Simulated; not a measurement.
Relaxed KNbO₃ (tetragonal-perovskite type, space group P4mm):

```yaml
crystal:
  lattice:
    - [3.99268, 0.00000, 0.00000]
    - [0.00000, 3.99268, 0.00000]
    - [0.00000, 0.00000, 4.22274]
  atoms:
    - { symbol: Nb, position: [0.50000, 0.50000, 0.45861] }
    - { symbol: K, position: [0.00000, 0.00000, 0.94096] }
    - { symbol: O, position: [0.50000, 0.50000, 0.89285] }
    - { symbol: O, position: [0.50000, 0.00000, 0.40679] }
    - { symbol: O, position: [0.00000, 0.50000, 0.40679] }
```

In this cell atom 4 (O, nearest neighbour Nb at 2.008 Å; its periodic images, 4.0 Å or more away, move with it) is moved by s along Cartesian z, unit vector (0.000, 0.000, 1.000); all other atoms and the cell stay fixed.

Calculation: PBE (plane waves to 420 eV, PAW, scalar-relativistic). k mesh 7×7×6 (Γ-centred), Fermi-Dirac smearing 0.05 eV. The energy includes the smearing's −TS. Compression counts positive. F∥ is the force on the atom along that direction. KNbO3 is run without spin polarisation. KNbO3 was relaxed with its symmetry unable to fall. This is a high-temperature form of KNbO3. The zero of ΔE is the undisplaced structure.

```tsv
s (Å)	ΔE (meV/cell)	F∥ (eV/Å)	P (GPa)
-0.600	1076	3.853	-2.63
-0.480	___	2.959	-2.62
-0.360	364	2.124	-2.25
-0.240	156	1.349	-1.61
-0.120	38	0.639	-0.81
0.000	0	-0.001	0.01
0.120	35	-0.576	___
0.240	137	-1.115	1.07
0.360	304	-1.682	1.12
0.480	543	-2.324	0.97
0.600	864	-3.024	0.80
```

Question: What belongs in the gaps?

Answer: 
- -0.480, ΔE (meV/cell): 668
- 0.120, P (GPa): 0.68

(A displaced cell: forces are minus the slopes of the energy, force constants its curvatures, and phonons follow from these.)
